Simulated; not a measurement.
YSi₂Pd₂:
```yaml
crystal:
  lattice:
    - [-2.07639, 2.07639, 4.99138]
    - [2.07639, -2.07639, 4.99138]
    - [2.07639, 2.07639, -4.99138]
  atoms:
    - { symbol: Y, position: [0.00000, 0.00000, 0.00000] }
    - { symbol: Si, position: [0.61675, 0.61675, 0.00000] }
    - { symbol: Si, position: [0.38325, 0.38325, 0.00000] }
    - { symbol: Pd, position: [0.75000, 0.25000, 0.50000] }
    - { symbol: Pd, position: [0.25000, 0.75000, 0.50000] }
```

Relaxed with PBE. Special points in fractions of this cell's reciprocal vectors: Γ (0.000, 0.000, 0.000); X (0.000, 0.000, 0.500); P (0.250, 0.250, 0.250); N (0.000, 0.500, 0.000); M (0.500, 0.500, -0.500); S (0.293, 0.707, -0.293); S0 (-0.293, 0.293, 0.293); R (-0.087, 0.087, 0.500); G (0.500, 0.500, -0.087).

### Question
List the band energies nearest the Fermi level at these points for DFT-PBE with PAW potentials.

### Answer
In eV from the Fermi level; about four levels below and three above (degenerate sets whole), none deeper than 8.9 eV; points with the same levels are listed once.

```tsv
k	below	above
Γ	-1.31 -1.04 -1.04 -0.36	1.42 1.42 2.57
X	-2.12 -1.29 -0.69 -0.39	3.39 3.51 4.18
P	-1.79 -1.79 -0.47 -0.47	2.66 3.58 4.20
N	-3.33 -2.83 -1.86 -0.54	1.51 1.58 2.61
M	-1.31 -1.03 -1.03 -0.02	0.79 2.30 3.07 3.07
S	-3.18 -3.17 -0.51 -0.29	0.30 2.15 2.50
R	-1.71 -0.88 -0.69 -0.10	3.32 3.47 3.86
```

Space group I4/mmm. The first step of the workflow began from a Materials Project structure, measured or hypothetical; the Crystallography Open Database files this formula in space group No. 139, but the cells were not matched. Whether it is the stable phase at ambient conditions was not checked. Symmetry was held in the PBE relaxation; its stability against distortions is not shown here. No spin polarisation was allowed. Spin–orbit coupling is left out wherever it is not named.

Potentials: the earlier of the program's two PAW sets.
